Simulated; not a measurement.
Total density of states per atom from the unnamed program at the r²SCAN level (PAW), in 0.25 eV bins, energy from the Fermi level:

```
E (eV) | states/eV/atom
    -7.85 | ############# 0.22
    -7.60 | ############## 0.23
    -7.35 | ############## 0.24
    -7.10 | ############### 0.25
    -6.85 | ################ 0.26
    -6.60 | ################# 0.28
    -6.35 | ################### 0.32
    -6.10 | ################## 0.30
    -5.85 | ################# 0.28
    -5.60 | ################ 0.26
    -5.35 | ############### 0.25
    -5.10 | ################ 0.27
    -4.85 | ################ 0.27
    -4.60 | ################ 0.27
    -4.35 | ################ 0.27
    -4.10 | ################ 0.28
    -3.85 | ################# 0.29
    -3.60 | ################## 0.30
    -3.35 | ################## 0.30
    -3.10 | ################### 0.31
    -2.85 | #################### 0.33
    -2.60 | #################### 0.34
    -2.35 | ################### 0.31
    -2.10 | ##################### 0.35
    -1.85 | ######################## 0.40
    -1.60 | ######################## 0.41
    -1.35 | ######################## 0.40
    -1.10 | ####################### 0.39
    -0.85 | ##################### 0.35
    -0.60 | ################## 0.30
    -0.35 | ################## 0.30
    -0.10 | ################## 0.30
     0.15 | ################### 0.32
     0.40 | #################### 0.33
     0.65 | ####################### 0.39
     0.90 | ######################## 0.40
     1.15 | ####################### 0.39
     1.40 | ######################## 0.39
     1.65 | ######################## 0.41
     1.90 | ########################## 0.43
     2.15 | ########################### 0.45
     2.40 | ############################## 0.50
     2.65 | ############################ 0.47
     2.90 | ########################### 0.45
     3.15 | ########################## 0.44
     3.40 | ######################### 0.41
     3.65 | ######################### 0.41
     3.90 | ######################## 0.40
     4.15 | ####################### 0.39
     4.40 | ####################### 0.38
     4.65 | ###################### 0.38
```

### Question
Which of these materials gives this?
A. Ga, P2_1/m (Ga on 2e)
B. CrGa4, Im-3m (Cr on 2a, Ga on 8c)
C. GaN, NiAs type
D. AlGaN2, P3m1 (Al on 1a, Ga on 1c, N on 1c, N on 1a)

### Answer
A, Ga, P2_1/m (Ga on 2e). Within 0.5 eV of the Fermi level: Ga 4p 73 %, Ga 4s 25 %. Projections are on Löwdin-orthogonalised atomic valence shells; empty p or d shells of many metals are not among them.

The workflow started from a Materials Project entry (that database holds measured and hypothetical structures alike); the Crystallography Open Database files this formula in space group No. 63, but the cells were not matched. It is not the phase usual at ambient conditions (space group No. 64). The cell lies within 0.08 Å of space group Cmcm, so the lower symmetry may be a remainder of the relaxation. Symmetry was held in the r²SCAN relaxation; of distortions, only those at the zone centre were tested. Scalar-relativistic: spin–orbit coupling is off unless named, which matters more the heavier the elements.

Potentials: the later of the program's two PAW sets.
